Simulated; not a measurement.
## Sc₂N₂O: competing structures

These are results of DFT PBE, scalar-relativistic, plane waves, PAW, not measurements. All cells share a 420 eV cutoff and Γ-centred k meshes spaced at most about 0.3 Å⁻¹ (about 0.25 or finer for metals, 2π included). Spin is collinear in cells that carry moments; the others ran without spin or lost their moments.

The zero of energy is the elements' standard structures at the same level (N₂, O₂ as molecules); no fitted shifts are applied.

All energies are static (0 K, no zero-point motion). The comparison covers the computed candidates alone. Kohn–Sham gaps at this level usually fall short of measured ones. The magnetic state reached may not be the lowest.

Invented guesses were relaxed alike, and ends that match in structure, energy and magnetic state were merged. ΔE counts from the first row. Coordination counts N or O atoms around Sc (for each partner element, those within 1.25 times its shortest distance or 1.15 times the sum of covalent radii, where it is the nearest in units of that sum or under 1.3; a plus sign parts groups by distance over the sum of covalent radii). The ends were matched against large subsets of the Crystallography Open Database and the Materials Project, so a missing match doesn't prove that a structure is unreported.

| # | reached from | type and space group | atoms | Å³/atom | coordination | ΔE (meV/atom) | gap on mesh (eV) | moments | in databases |
| --- | --- | --- | --- | --- | --- | --- | --- | --- | --- |
| 1 | CsFe2P2 type (I4/mmm) | I4/mmm (No. 139) | 5 | 10.7 | Sc 4+4 | 0 | 0.20 | none | no match |
| 2 | Li2HfN2 type (P-3m1) | P-3m1 (No. 164) | 5 | 11.8 | Sc 7 | 90 | 0.00 | parallel, 0.7 μB | no match |
| 3 | CaBe2N2 type (I4/mcm) | I4/mcm (No. 140) | 10 | 12.0 | Sc 5+4 | 335 | 0.00 | parallel, 0.6 μB | no match |
| 4 | ErSi2Ni2 type (I4/mmm) | I4/mmm (No. 139) | 5 | 11.6 | Sc 4+4 | 352 | 0.00 | none | no match |
| 5 | Mn2AlB2 type (Cmmm) | Cmmm (No. 65) | 5 | 10.5 | Sc 6+4 | 531 | 0.00 | none | no match |

The lowest: Space group I4/mmm (No. 139), tetragonal, a = 4.038 Å, c = 6.553 Å. Sc has 4 N at 2.21 Å, 4 O at 2.60 Å and 4 Sc at 2.86 Å; N has 1 N at 1.46 Å, 4 Sc at 2.21 Å and 1 O at 2.55 Å; O has 2 N at 2.55 Å and 8 Sc at 2.60 Å. Its energy over the elements is −1.406 eV/atom. A negative formation energy is needed for stability but isn't enough: competing phases decide. An observed structure of this formula, if there is one, may be missing.

Space group I4/mmm (No. 139). a = 4.038 Å, b = 4.038 Å, c = 6.553 Å, α = 90.00°, β = 90.00°, γ = 90.00°
| atom | site | symmetry | x | y | z |
| --- | --- | --- | --- | --- | --- |
| Sc | 4d | -4m2 | 0.0000 | 0.5000 | 0.2500 |
| N | 4e | 4mm | 0.0000 | 0.0000 | 0.3889 |
| O | 2a | 4/mmm | 0.0000 | 0.0000 | 0.0000 |

The second: Space group P-3m1 (No. 164), trigonal, a = 3.449 Å, c = 5.719 Å. Sc is surrounded by 3 N at 2.10 Å, 1 N at 2.25 Å and 3 O at 2.44 Å; around N lie 3 Sc at 2.10 Å, 1 Sc at 2.25 Å, 3 N at 2.55 Å and 3 O at 2.87 Å; O has 6 Sc at 2.44 Å and 6 N at 2.87 Å. Counting N or O atoms around Sc, the first has Sc 4+4 and the second has Sc 7. The first holds N–N pairs (shortest 1.46 Å); in the second the shortest N–N distance is 2.55 Å. Cells relaxed within their symmetry can be saddle points.

```
Sc N O
1.0
     3.44856    0.00000    0.00000
    -1.72428    2.98654    0.00000
     0.00000    0.00000    5.71864
Sc N O
2 2 1
Cartesian
  1.7243 0.9955 1.4036
  0.0000 1.9910 4.3150
  1.7243 0.9955 3.6532
  0.0000 1.9910 2.0654
  0.0000 0.0000 0.0000
```

Some types were kept out of the candidates beforehand, so the set may lack a known form.
